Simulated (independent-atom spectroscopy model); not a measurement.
Angle-resolved photoemission from 9.8 nm Al on InP

Simulated: angle-resolved photoelectron peak ratio of a uniform film on a substrate, with effective attenuation lengths from TPP-2M inelastic mean free paths (nominal band gaps) corrected for elastic scattering by the single-scattering albedo, Dirac-Hartree-Slater cross sections, magic-angle geometry in the dipole approximation. Angles are from the surface normal. Film Al (2.43 g/cm³) on InP (4.81 g/cm³), photon energy 1253.6 eV, peaks Al 2s (film) and In 3d5/2 (substrate).

Attenuation lengths: 2.44 nm for the film peak in the film, 1.83 nm for the substrate peak in the film and 1.61 nm in the substrate.

The ratio is R = R∞·[1 − exp(−d/(L_f cos θ))]/exp(−d/(L_s cos θ)), with L_f and L_s the first two lengths and R∞ = 0.2187 the ratio of the bulk signals, which holds the third.

```tsv
emission angle (°)	film/substrate ratio
0	45.5
10	49.5
20	64.4
30	105
40	237
```
